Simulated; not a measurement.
One crystal and one scan (energy against volume) at two levels, r2SCAN (plane waves to 500 eV, PAW, scalar-relativistic) and PBE (plane waves to 420 eV, PAW, scalar-relativistic), each from its own relaxed cell and on its own mesh. The cell shown is that of r2SCAN.

Cu3Pt (Cu3Au type)

```
CELL_PARAMETERS angstrom
      3.68445     0.00000     0.00000
      0.00000     3.68445     0.00000
      0.00000     0.00000     3.68445
ATOMIC_POSITIONS crystal
  Cu 0.00000 0.50000 0.50000
  Cu 0.50000 0.00000 0.50000
  Cu 0.50000 0.50000 0.00000
  Pt 0.00000 0.00000 0.00000
```

The volume is varied about the relaxed value V₀ at fixed cell shape. Symmetry pins the atoms to their sites.

Energies are smeared free energies. Cu3Pt is run without spin polarisation. Cu3Pt was relaxed with its symmetry unable to fall. Spin-orbit coupling is left out, though Pt is heavy. Percentages come from the unrounded values. Both scans cover V/V₀ from 0.900 to 1.100.

Results of r2SCAN:

Lattice constant a (Å): 3.684
Pressure at the smallest volume (GPa): 26.2
Energy cost of the largest compression (meV/atom): 92
Energy cost of the largest expansion (meV/atom): 61
Bulk modulus B₀ (third-order Birch-Murnaghan fit) (GPa): 189.1
Pressure for 5 % compression (fit) (GPa): 11.1

Q: What does PBE give for the same quantities?

A: 
| quantity | PBE | r2SCAN − PBE |
|---|---|---|
| Lattice constant a (Å) | 3.728 | -0.044 (-1.2 %) |
| Pressure at the smallest volume (GPa) | 23.2 | +3.0 (+13 %) |
| Energy cost of the largest compression (meV/atom) | 84 | +8 (+9 %) |
| Energy cost of the largest expansion (meV/atom) | 56 | +5 (+9 %) |
| Bulk modulus B₀ (third-order Birch-Murnaghan fit) (GPa) | 167.8 | +21.3 (+13 %) |
| Pressure for 5 % compression (fit) (GPa) | 9.8 | +1.3 (+13 %) |

r2SCAN gives the higher value for: pressure at the smallest volume; energy cost of the largest compression; energy cost of the largest expansion; bulk modulus B₀; pressure for 5 % compression. r2SCAN gives the lower value for: lattice constant a. Neither level is exact: the differences show how much the result hangs on the functional.

(Under strain, the slope of the energy per volume gives the stress and its curvature an elastic modulus.)
